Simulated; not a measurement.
AlBPd3 (cubic perovskite, Pm-3m), DFT-r²SCAN with PAW potentials, all energies at zero smearing, with the estimated change up to a 700 eV cutoff added, with one set of potentials and settings (totals compare only within such a set). Cell of 5 atoms (1 Al, 3 Pd, 1 B): -21655.864 eV.

| element | reference phase | E (eV/atom) |
|---|---|---|
| Al | Fm-3m, 1 atoms in the cell | -540.4106 |
| Pd | Fm-3m, 1 atoms in the cell | -6985.7628 |
| B | R-3m, 12 atoms in the cell | -156.5545 |

Formation energy per atom, worked out: (-21655.864 − 1×(-540.4106) − 3×(-6985.7628) − 1×(-156.5545))/5 = -0.322 eV/atom (-31 kJ per mol of atoms), at 0 K, without zero-point energy or fitted corrections.

The start of the workflow was typed in or built on a structure type; neither database checked (COD, Materials Project) lists it. Whether it is the stable phase at ambient conditions was not checked. The cell was relaxed with r²SCAN under the symmetry of its start; whether a distortion lowers the energy is not shown. No spin polarisation was allowed. The references are the lowest solids computed at this level, not always the standard phases.

Potentials: the earlier of the program's two PAW sets. The files were generated under PBE; for other functionals the program regenerates the frozen cores, and for LDA and PBEsol the local potential too.
